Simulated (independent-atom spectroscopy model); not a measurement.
**X-ray reflectivity of Al₂O₃ / NbN / Si**

Model calculation of the specular X-ray reflectivity by Parratt recursion with Névot-Croce roughness and Henke factors; no beam divergence or background; θ is the grazing angle of incidence, not 2θ. Photon energy 10000 eV; layers from the top.

```
layer  density (g/cm³)  thickness (nm)  roughness of its top (nm)
Al₂O₃             3.86            8.98                       0.64
  NbN             7.83              10                       0.68
   Si             2.33       substrate                       0.39
```

(θ (°), log₁₀ R): (0.090, 0.00), (0.130, -0.01), (0.170, -0.01), (0.210, -0.02), (0.250, -0.06), (0.290, -0.25), (0.330, -0.76), (0.370, -0.89), (0.410, -1.23), (0.450, -2.22), (0.490, -2.29), (0.530, -1.89), (0.570, -2.06), (0.610, -2.59), (0.650, -2.79), (0.690, -2.61), (0.730, -2.80), (0.770, -3.67), (0.810, -3.74), (0.850, -3.02), (0.890, -2.94), (0.930, -3.21), (0.970, -3.77), (1.010, -3.88), (1.050, -3.69), (1.090, -3.90), (1.130, -4.81), (1.170, -4.46), (1.210, -3.88), (1.250, -3.81), (1.290, -4.04), (1.330, -4.55), (1.370, -4.73), (1.410, -4.52), (1.450, -4.63), (1.490, -5.07), (1.530, -5.10), (1.570, -4.70), (1.610, -4.61), (1.650, -4.78), (1.690, -5.17), (1.730, -5.39), (1.770, -5.23), (1.810, -5.24), (1.850, -5.47), (1.890, -5.62), (1.930, -5.46), (1.970, -5.37), (2.010, -5.48), (2.050, -5.74)

The reflectivity stays below one half from 0.33° on. Away from its ends the grid shows 9 minima deeper than 0.02 in log₁₀ R, and log₁₀ R is -5.7 at 2.05°.
